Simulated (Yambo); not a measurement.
Yambo run on a free-standing BN monolayer (symmetry P-6m2, slab cell 13.0 Å high). The wavefunctions are norm-conserving PBE (Quantum ESPRESSO, 84 Ry, no spin-orbit coupling) ones on a 12×12×1 mesh (4 occupied bands); a = 2.508 Å, b = 2.508 Å, c = 13.000 Å, α = 90.00°, β = 90.00°, γ = 120.00°.

Yambo input:

```
rim_cut
gw0
dyson
el_el_corr
HF_and_locXC
ppa
em1d
rim_w
RandQpts= 1000000
RandGvec= 2 Ry
CUTGeo= "slab z"
EXXRLvcs= 84 Ry
VXCRLvcs= 336 Ry
Chimod= "HARTREE"
% BndsRnXp
 1 | 45 |
%
NGsBlkXp= 6 Ry
% LongDrXp
 1.0 | 1.0 | 0.0 |
%
RandGvecW= 1000 mRy
PPAPntXp= 27.2114 eV
% GbndRnge
 1 | 45 |
%
GTermKind= "none"
DysSolver= "n"
ExtendOut
% QPkrange
 19 | 19 | 4 | 5 |
%
```

k points by index: 19 = K.

Resulting energies as the program prints them:

```
#    K-point    Band    Eo [eV]    E [eV]    E-Eo [eV]    Vxc [eV]    Vnlxc [eV]    Sc|Eo [eV]    Sc|E [eV]    dSc/dw|Eo [eV]    Re(Z)    Im(Z)
#
    19    4    0.000000    -0.724192    -0.724192    -16.61435    -19.98190    2.481592    2.643352    -6.077236    0.817436    -0.001283
    19    5    4.699327    6.498524    1.799197    -10.84129    -5.608873    -3.087758    -3.433225    -5.224540    0.838926    -0.001230
```
(The two width columns are left out.) Convergence of these settings isn't established.

Geometry relaxed with PBE+D3(BJ).
